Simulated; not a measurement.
According to the unnamed program at the PBE level (PAW), MoSe2 in the trigonal phase (R3m; Mo on 3a, Se on 3a, Se on 3a) relaxes to a = 3.321 Å, c = 22.972 Å. Mo has 6 nearest neighbours from 2.54 Å (trigonal prismatic); Se on 3a has 3 nearest neighbours from 2.54 Å (trigonal pyramidal); Se on 3a has 3 nearest neighbours from 2.54 Å (trigonal pyramidal). Its formation energy from the elements is -0.68 eV/atom, with no fitted shifts.

It is gapped at this level: 1.45 eV (direct).

The workflow started from a Materials Project entry (that database holds measured and hypothetical structures alike); the Crystallography Open Database copy checked does not list it. It is not the phase usual at ambient conditions (space group No. 194). The cell was relaxed with PBE under the symmetry of its start; whether a distortion lowers the energy is not shown. The run is not spin-polarised. A crystal of weakly bound layers computed without a dispersion correction: the cell and the soft elastic constants depend strongly on that. The references are the lowest solids computed at this level, not always the standard phases. Spin–orbit coupling is left out wherever it is not named.

Potentials: the later of the program's two PAW sets.
